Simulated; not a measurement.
YN (rock salt, space group No. 225), plane-wave PAW PBE: ε∞ = 12.7, cell volume 29.52 Å³. Infrared-active transverse modes:

| ω_TO (cm⁻¹) | oscillator strength S_xx (e²/amu) |
|---|---|
| 159.5 | 1.707 |

### Question
Compute the static dielectric constant.

### Answer
Each mode adds (4.921e7/V) S/ω²: 111.85. So ε0 = 125.

### Question
What LO frequency does the Lyddane–Sachs–Teller relation give?

### Answer
ω_LO = ω_TO √(ε0/ε∞) = 499 cm⁻¹.

Space group Fm-3m (rock salt). The PBE relaxation kept the symmetry of its start; phonons on a q-mesh show no instability. The run is not spin-polarised. Scalar-relativistic: spin–orbit coupling is off unless named, which matters more the heavier the elements.

Potentials: the later of the program's two PAW sets.
